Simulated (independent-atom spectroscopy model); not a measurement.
# X-ray reflectivity of BN / Si

Simulated: specular X-ray reflectivity by Parratt recursion with Névot-Croce roughness and Henke factors; no beam divergence or background; θ is the grazing angle of incidence, not 2θ. Photon energy 17479.3 eV; layers from the top.

```
layer  density (g/cm³)  thickness (nm)  roughness of its top (nm)
   BN             1.96            4.26                       0.19
   Si             2.33       substrate                       0.27
```

(θ (°), log₁₀ R): (0.100, -0.02), (0.150, -1.81), (0.200, -2.61), (0.250, -3.14), (0.300, -3.41), (0.350, -3.55), (0.400, -3.67), (0.450, -3.81), (0.500, -3.99), (0.550, -4.21), (0.600, -4.47), (0.650, -4.75), (0.700, -4.99), (0.750, -5.12), (0.800, -5.14), (0.850, -5.13), (0.900, -5.16), (0.950, -5.23), (1.000, -5.36), (1.050, -5.52), (1.100, -5.72), (1.150, -5.92), (1.200, -6.05), (1.250, -6.09), (1.300, -6.08), (1.350, -6.07), (1.400, -6.10), (1.450, -6.18), (1.500, -6.30), (1.550, -6.45), (1.600, -6.61), (1.650, -6.75), (1.700, -6.82), (1.750, -6.84), (1.800, -6.84), (1.850, -6.85), (1.900, -6.90), (1.950, -6.99), (2.000, -7.11), (2.050, -7.24), (2.100, -7.37), (2.150, -7.46), (2.200, -7.51), (2.250, -7.53), (2.300, -7.55), (2.350, -7.59), (2.400, -7.66), (2.450, -7.75), (2.500, -7.87), (2.550, -7.98)

The reflectivity stays below one half from 0.15° on. Away from its ends the grid shows no minima deeper than 0.02 in log₁₀ R, and log₁₀ R is -8.0 at 2.55°.
